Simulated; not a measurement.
KYTe₂ in space group R-3m (No. 166; K on 3b, Y on 3a, Te on 6c) at seven volumes, DFT-r²SCAN with PAW potentials, shape and atoms relaxed at each. One row is withheld.

```
V (Å³/atom)  P (GPa)
-----------  -------
32.490          3.53
33.561             ?
34.632          0.99
35.703          0.00
36.774         -0.83
37.845         -1.54
38.916         -2.13
```

**Question.** Fit the shown pressures and predict the withheld one.

**Answer.** Third-order Birch–Murnaghan: P = (3/2)B₀(x^(7/2) − x^(5/2))[1 + (3/4)(B′ − 4)(x − 1)] with x = (V₀/V)^(2/3). Least squares on the six rows gives V₀ = 35.706 Å³/atom, B₀ = 30.14 GPa, B′ = 4.57. At V = 33.561, x = 1.0422 and P = 2.15 GPa. The run itself gave 2.15 GPa.

The workflow started from a Materials Project entry (that database holds measured and hypothetical structures alike); the Crystallography Open Database copy checked does not list it. Its standing as an ambient phase is unchecked. Symmetry was held in the r²SCAN relaxation; whether a distortion lowers the energy is not shown. The run is not spin-polarised. Scalar-relativistic: spin–orbit coupling is off unless named, which matters more the heavier the elements.

Potentials: the later of the program's two PAW sets.
